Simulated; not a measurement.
Here is the system:

CuCl:
```cif
data_ClCu
_chemical_formula_sum 'Cu1 Cl1'
_space_group_name_H-M_alt 'P 1'
_space_group_IT_number 1
_cell_length_a 3.78809
_cell_length_b 3.78809
_cell_length_c 3.78809
_cell_angle_alpha 60.000
_cell_angle_beta 60.000
_cell_angle_gamma 60.000
loop_
_space_group_symop_operation_xyz
  'x, y, z'
loop_
_atom_site_label
_atom_site_type_symbol
_atom_site_fract_x
_atom_site_fract_y
_atom_site_fract_z
_atom_site_occupancy
Cu1 Cu 0.50000 0.50000 0.50000 1
Cl1 Cl 0.25000 0.25000 0.25000 1
```

This is the r²SCAN-relaxed structure.

Problem. All from r²SCAN (plane waves, PAW), unless another level is named. Give the Poisson's ratio.

Solution. 0.42.

Problem. Next, the elastic constants (relaxed ions, GPa)?

Solution. C11 = 64.0, C12 = 53.3, C44 = 13.3.

Problem. Predict the vibrational entropy at 300 K.

Solution. 42.7 J/(K·mol of atoms).

Problem. Predict the zero-point energy.

Solution. 25.7 meV/atom.

Space group F-43m (zinc blende). The cell was relaxed with r²SCAN under the symmetry of its start; phonons on a q-mesh show no instability. No spin polarisation was allowed.

Potentials: the later of the program's two PAW sets.
